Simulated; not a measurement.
# ThS: what relativity and spin–orbit coupling change

```
Th S
1.0
     0.00000    2.86133    2.86133
     2.86133    0.00000    2.86133
     2.86133    2.86133    0.00000
Th S
1 1
Direct
  0.50000 0.50000 0.50000
  0.00000 0.00000 0.00000
```

Atoms are numbered in the order listed.

Structure from Materials Project entry mp-503 (possibly hypothetical), not relaxed further.

One fixed cell is solved with LDA by PAW (frozen-core files) under different relativistic treatments. Pressure is positive in compression.

Sampling and basis: a Γ-centred 10×10×10 k mesh, Fermi–Dirac smearing of 0.05 eV, cutoff 420 eV, no spin polarisation; the PAW files were made with PBE, and the program remakes their frozen cores for this functional.

| setting | P (GPa) | lowest level at Γ above −25 eV, from the valence-band top or, without a gap, the Fermi level (eV) |
| --- | --- | --- |
| scalar-relativistic | ? | -17.69 |
| with spin–orbit coupling | -6.32 | ? |

Task: Fill in "P (GPa)" for the row "scalar-relativistic".

Result: -6.17.

Task: Fill in "lowest level at Γ above −25 eV, from the valence-band top or, without a gap, the Fermi level (eV)" for the row "with spin–orbit coupling".

Result: -23.47.

Time and hardware: of two timed runs behind this (inputs of 2 atoms), the shorter needed 11 s of wall time and the longer 23 s, on one thread (processor not recorded). The program was a development build.
